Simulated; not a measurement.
AcTe3: a workflow

The computed numbers are results of PBEsol, scalar-relativistic (no spin polarisation) in a plane-wave PAW code at 600 eV, Γ-centred 10×10×10 mesh, 0.05 eV Gaussian smearing; PAW files: the program's generated set soft_2.

The chain of runs began from a structure of the Materials Project database, expanded in volume; all values here are this work's own. Such entries can be computed or ordered models and not known phases.

The start:

```xyz
4
Lattice="-2.3985 2.3985 6.0982 2.3985 -2.3985 6.0982 2.3985 2.3985 -6.0982" Properties=species:S:1:pos:R:3 pbc="T T T"
Ac    0.0000    0.0000    0.0000
Te    0.0000    2.3985    3.0491
Te    2.3985    0.0000    3.0491
Te    0.0000    0.0000    6.0982
```

The steps in volume:

```csv
run,level,k-mesh,kind,V (Å³/atom),P (GPa),E − E(final) (meV/atom),gap on the mesh (eV)
1,PBEsol,6×6×6,fixed cell,35.08,-5.7,–,metal
2,PBEsol,6×6×6,"shape and atoms relaxed, volume fixed",35.08,-5.5,–,metal
3,PBEsol,6×6×6,"shape and atoms relaxed, volume fixed",33.80,-4.2,–,metal
4,PBEsol,6×6×6,"shape and atoms relaxed, volume fixed",32.11,-2.3,–,metal
5,PBEsol,6×6×6,"shape and atoms relaxed, volume fixed",30.70,-0.4,–,metal
6,PBEsol,10×10×10,"shape and atoms relaxed, volume fixed",30.70,-0.5,0.0,metal
```

At this volume the pressure is -0.55 GPa; it isn't quite the equilibrium of this level of theory.

The final structure (symmetry read at 0.01 Å). It takes space group I4/mmm (No. 139, tetragonal). The conventional cell has a = 4.646 Å, b = 4.646 Å, c = 11.375 Å, α = 90.00°, β = 90.00°, γ = 90.00°. Around Ac (site symmetry 4/mmm) lie 12 Te at 3.29 to 3.67 Å. Around Te (site symmetry -4m2) lie 8 Te at 3.29 to 3.67 Å and 4 Ac at 3.67 Å. Around Te (site symmetry 4/mmm) lie 4 Ac at 3.29 Å and 8 Te at 3.67 Å. (Shells end 15 % past the nearest neighbour.)

```csv
atom,site,symmetry,x,y,z
Ac,2a,4/mmm,0.0000,0.0000,0.0000
Te,4d,-4m2,0.0000,0.5000,0.2500
Te,2b,4/mmm,0.5000,0.5000,0.0000
```

At the final geometry the gap, band path included, is zero (metallic). The runs in the table took roughly 6 core-minutes.

**What lies behind the numbers.**

With 69 valence electrons in the calculation's cell and no magnetic order, the bands, two electrons each, can't all be full or empty: band theory demands a metal.

No spin–orbit coupling, a notable omission for heavy elements. Spin polarisation wasn't tried.
